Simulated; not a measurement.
Relaxed-ion elastic tensor of Mg2Sn (fluorite or antifluorite type, Fm-3m) in GPa (Voigt order), the unnamed program at the r²SCAN level (PAW); density 3.60 g/cm³, 25.75 Å³ per atom.

```
      1     2     3     4     5     6
-  ----  ----  ----  ----  ----  ----
1  88.5  25.0  25.0   0.0   0.0   0.0
2  25.0  88.5  25.0   0.0   0.0   0.0
3  25.0  25.0  88.5   0.0   0.0   0.0
4   0.0   0.0   0.0  39.8   0.0   0.0
5   0.0   0.0   0.0   0.0  39.8   0.0
6   0.0   0.0   0.0   0.0   0.0  39.8
```

Problem. Is the crystal mechanically stable?

Solution. Yes: the smallest eigenvalue of C is 39.8 GPa.

Problem. Work out the Voigt, Reuss and Hill averages.

Solution. K_V = 46.2, K_R = 46.2, K_H = 46.2; G_V = 36.5, G_R = 36.1, G_H = 36.3 GPa.

Problem. Give Young's modulus, Poisson's ratio, Pugh's ratio and the universal anisotropy index.

Solution. E = 9KG/(3K + G) = 86.3 GPa; ν = 0.19; K/G = 1.27 (brittle by the Pugh limit of 1.75); A_U = 5G_V/G_R + K_V/K_R − 6 = 0.06.

Problem. Estimate the sound speeds and the Debye temperature.

Solution. v_l = √((K + 4G/3)/ρ) = 5130 m/s, v_t = √(G/ρ) = 3180 m/s, mean 3500 m/s; Θ = (h/k)(3n/4πV)^(1/3) v_m = 353 K.

Problem. Give the Zener ratio and Young's modulus along [100], [110] and [111].

Solution. A = 2C44/(C11 − C12) = 1.25; 1/E = S11 − 2(S11 − S12 − S44/2)Γ with Γ = 0, 1/4, 1/3 gives 77.4, 88.3, 92.7 GPa.

Problem. Solve the Christoffel equation for the three sound speeds along [100], [110], [111].

Solution. Eigenvalues of C_ijkl n_j n_l equal ρv². In km/s, slowest first: [100] 3.32, 3.32, 4.96; [110] 2.97, 3.32, 5.18; [111] 3.09, 3.09, 5.25.

The r²SCAN relaxation kept the symmetry of its start; of distortions, only those at the zone centre were tested. Scalar-relativistic: spin–orbit coupling is off unless named, which matters more the heavier the elements.

Potentials: the later of the program's two PAW sets.
